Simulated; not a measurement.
## ScTiSe4: competing structures

These are results of DFT PBE, scalar-relativistic, plane waves, PAW, not measurements. Settings: cutoff 420 eV, Γ-centred meshes spaced at most about 0.3 Å⁻¹, and about 0.25 Å⁻¹ or finer for metals (2π included), Gaussian smearing. Spin is collinear in cells that carry moments; the others ran without spin or lost their moments.

Formation energies are uncorrected and refer to the elements' standard structures at the same level.

These are static total energies at zero pressure. Larger cells and other orderings weren't all tried, so the list isn't exhaustive. In P4/mmm an odd number of electrons in the primitive cell allows no gap without spin; a larger cell or a magnetic state could open one. The reference form of Se is held partly by dispersion forces, which this level lacks. Another magnetic order may lie lower.

Invented guesses were relaxed alike, and ends that match in structure, energy and magnetic state were merged. ΔE counts from the first row. Coordination counts Se atoms around Sc and Ti (those within 1.25 times the shortest such distance or 1.15 times the sum of covalent radii, 1.27 where that leaves under three; the shortest distance is added where it exceeds 1.18 times the sum of covalent radii). The ends were matched against large subsets of the Crystallography Open Database and the Materials Project, so a missing match doesn't prove that a structure is unreported.

| # | reached from | type and space group | atoms | Å³/atom | coordination | ΔE (meV/atom) | gap on mesh (eV) | moments | in databases |
| --- | --- | --- | --- | --- | --- | --- | --- | --- | --- |
| 1 | TbCeO4 type (P4/mmm) | P4/mmm (No. 123) | 6 | 22.4 | Sc 8, Ti 8 | 0 | 0.00 | none | no match |
| 2 | random cell | P6/mmm (No. 191) | 6 | 20.4 | Sc 12, Ti 12 | 737 | 0.00 | parallel, 0.9 μB | no match |
| 3 | TbHoFe4 type (F-43m) | F-43m (No. 216) | 6 | 21.7 | Sc 12, Ti 12 from 3.3 Å | 1273 | 0.00 | parallel, 2.0 μB | no match |

The lowest: Space group P4/mmm (No. 123), tetragonal, a = 4.564 Å, c = 6.440 Å. Sc is surrounded by 8 Se at 2.82 Å; Ti is surrounded by 8 Se at 2.76 Å; Se has 2 Ti at 2.76 Å, 2 Sc at 2.82 Å and 6 Se at 3.11–3.33 Å. Its energy over the elements is −0.94 eV/atom. A negative formation energy is needed for stability but isn't enough: competing phases decide. An observed structure of this formula, if there is one, may be missing.

```xyz
6
Lattice="4.5638 0.0000 0.0000 0.0000 4.5638 0.0000 0.0000 0.0000 6.4404" Properties=species:S:1:pos:R:3 pbc="T T T"
Sc    2.2819    2.2819    3.2202
Ti    0.0000    0.0000    0.0000
Se    2.2819    0.0000    4.8847
Se    0.0000    2.2819    1.5557
Se    2.2819    0.0000    1.5557
Se    0.0000    2.2819    4.8847
```

The second: Space group P6/mmm (No. 191), hexagonal, a = 4.704 Å, c = 6.387 Å. Sc has 12 Se at 3.18 Å and 2 Ti at 3.19 Å; around Ti lie 12 Se at 3.12 Å and 2 Sc at 3.19 Å; Se has 3 Se at 2.72 Å, 1 Se at 3.09 Å, 3 Ti at 3.12 Å, 3 Sc at 3.18 Å and 1 Se at 3.30 Å. Counting Se atoms around Sc and Ti, the first has Sc 8, Ti 8 and the second has Sc 12, Ti 12. Cells relaxed within their symmetry can be saddle points. Some candidate types were left out of the draw beforehand, so a known form may be missing.
